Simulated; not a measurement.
OsC:
```yaml
crystal:
  lattice:
    - [0.00000, 2.28296, 2.28296]
    - [2.28296, 0.00000, 2.28296]
    - [2.28296, 2.28296, 0.00000]
  atoms:
    - { symbol: Os, position: [0.00000, 0.00000, 0.00000] }
    - { symbol: C, position: [0.25000, 0.25000, 0.25000] }
```

PBEsol in a plane-wave PAW code gives a gap of 0.08 eV without spin–orbit coupling, maximum at X, minimum on the L–W line, 20 % of the way from L.

Q: What happens when spin–orbit coupling is switched on?

A: The gap closes at this level.

Space group F-43m (zinc blende). The start of the workflow was typed in or built on a structure type; neither database checked (COD, Materials Project) lists it. Its standing as an ambient phase is unchecked. The cell was relaxed with PBEsol under the symmetry of its start. At this level the phase is mechanically unstable. The run is not spin-polarised. Its formation energy is positive at this level, so the cell may be metastable or incomplete.

Potentials: the earlier of the program's two PAW sets. The files were generated under PBE; for other functionals the program regenerates the frozen cores, and for LDA and PBEsol the local potential too.
